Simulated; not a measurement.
A starting guess for CoPtO2:

```xyz
4
Lattice="1.5514 0.8957 5.8497 -1.5514 0.8957 5.8497 0.0000 -1.7914 5.8497" Properties=species:S:1:pos:R:3 pbc="T T T"
Pt     0.0000     0.0000     0.0000
Co     0.0000     0.0000     8.7746
O      0.0000     0.0000     1.8707
O      0.0000     0.0000    15.6784
```
Starting moments (μB, in the order of the atoms Pt Co O O): 0.0 3.0 0.0 0.0.

Problem. What pressure and largest force component does DFT-PBE with PAW potentials find here?

Solution. -11.6 GPa and 3.91 eV/Å.

Problem. Cell and atoms are relaxed under the start's symmetry. What changes?

Solution. The volume shrinks by 13.6 % and the energy changes by -301 meV/atom; space group R-3m. Structure at the end of this first relaxation, on a coarse k-mesh:
```xyz
4
Lattice="1.4269 0.8238 5.9753 -1.4269 0.8238 5.9753 0.0000 -1.6476 5.9753" Properties=species:S:1:pos:R:3 pbc="T T T"
Pt     0.0000     0.0000     0.0000
Co     0.0000     0.0000     8.9630
O      0.0000     0.0000     2.0136
O      0.0000     0.0000    15.9123
```

Symmetry was held in the PBE relaxation. The workflow began spin-polarised and lost its moments. No Hubbard U is applied. Scalar-relativistic: spin–orbit coupling is off unless named, which matters more the heavier the elements.

Potentials: the later of the program's two PAW sets.
